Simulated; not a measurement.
Relaxed-ion elastic tensor of YbSi₂ in space group P6/mmm (No. 191; Yb on 1a, Si on 2d) in GPa (Voigt order), the unnamed program at the PBEsol level (PAW); density 7.20 g/cm³, 17.63 Å³ per atom.

```
 158   110  34.0   0.0   0.0   0.0
 110   158  34.0   0.0   0.0   0.0
34.0  34.0   111   0.0   0.0   0.0
 0.0   0.0   0.0  69.8   0.0   0.0
 0.0   0.0   0.0   0.0  69.8   0.0
 0.0   0.0   0.0   0.0   0.0  23.6
```

Question: Is the crystal mechanically stable?

Answer: Yes: the smallest eigenvalue of C is 23.6 GPa.

Question: Work out the Voigt, Reuss and Hill averages.

Answer: K_V = 87.0, K_R = 77.6, K_H = 82.3; G_V = 49.2, G_R = 37.8, G_H = 43.5 GPa.

Question: Give Young's modulus, Poisson's ratio, Pugh's ratio and the universal anisotropy index.

Answer: E = 9KG/(3K + G) = 111 GPa; ν = 0.28; K/G = 1.89 (ductile by the Pugh limit of 1.75); A_U = 5G_V/G_R + K_V/K_R − 6 = 1.63.

Question: Estimate the sound speeds and the Debye temperature.

Answer: v_l = √((K + 4G/3)/ρ) = 4410 m/s, v_t = √(G/ρ) = 2460 m/s, mean 2740 m/s; Θ = (h/k)(3n/4πV)^(1/3) v_m = 313 K.

Question: Solve the Christoffel equation for the three sound speeds along x, y, z.

Answer: Eigenvalues of C_ijkl n_j n_l equal ρv². In km/s, slowest first: x 1.81, 3.11, 4.68; y 1.81, 3.11, 4.68; z 3.11, 3.11, 3.93.

Question: How much does each axis shrink under pressure?

Answer: Linear compressibilities β_i = Σ_j S_ij (j = 1 to 3): x 2.8, y 2.8, z 7.3 per TPa.

The workflow started from a Materials Project entry (that database holds measured and hypothetical structures alike); the Crystallography Open Database files this formula in space group No. 191, but the cells were not matched. Whether it is the stable phase at ambient conditions was not checked. Symmetry was held in the PBEsol relaxation; of distortions, only those at the zone centre were tested. No spin polarisation was allowed. The 4f shell is in the valence. No Hubbard U is applied. As this level gives no gap, shear constants depend on the k-mesh and smearing (Fermi–Dirac, 0.1 eV here). Spin–orbit coupling is left out wherever it is not named.

Potentials: the later of the program's two PAW sets.
